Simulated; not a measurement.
The relaxed structure here is a generated cell of InSb: the first start was made by placing the elements on the sites of a structure type, and the end was not matched to a known phase here, so it may be hypothetical. Known forms of InSb include space group No. 216.

The end point of a relaxation of InSb. Calculation: r2SCAN (plane waves to 500 eV, PAW, scalar-relativistic).

```xyz
2
Lattice="4.2452 0.0000 0.0000 -2.1226 3.6765 0.0000 0.0000 0.0000 3.7507" Properties=species:S:1:pos:R:3 pbc="T T T"
In     0.0000     0.0000     0.0000
Sb     0.0000     2.4510     1.8754
```

Q: Find the space group and the Wyckoff positions (tolerance 0.01 Å).

A: Space group P-6m2 (No. 187); a = b = 4.245 Å, c = 3.751 Å, α = β = 90.00°, γ = 120.00°

```
atom  site  symmetry       x       y       z
----  ----  --------  ------  ------  ------
In      1a      -6m2  0.0000  0.0000  0.0000
Sb      1d      -6m2  0.3333  0.6667  0.5000
```

This is the AFLOW prototype AB_hP2_187_d_a (B_h, as in WC).

Q: Give the shortest distances between elements (the closest pairs, up to four, under 3.6 Å).

A: In–Sb 3.09 Å.

Volume per atom: 29.27 Å³
Density: 6.71 g/cm³
Band gap: no gap (metallic)
Density of states at the Fermi level: about 0.35 states/eV/atom (0.05 eV Fermi–Dirac broadening, 13×13×12 k-mesh)

No spin polarisation in the result.

The run could not lose the symmetry of its start: the end is stationary, and may be a saddle point rather than a minimum.

All atoms sit on sites fixed by symmetry, so only the cell could relax.
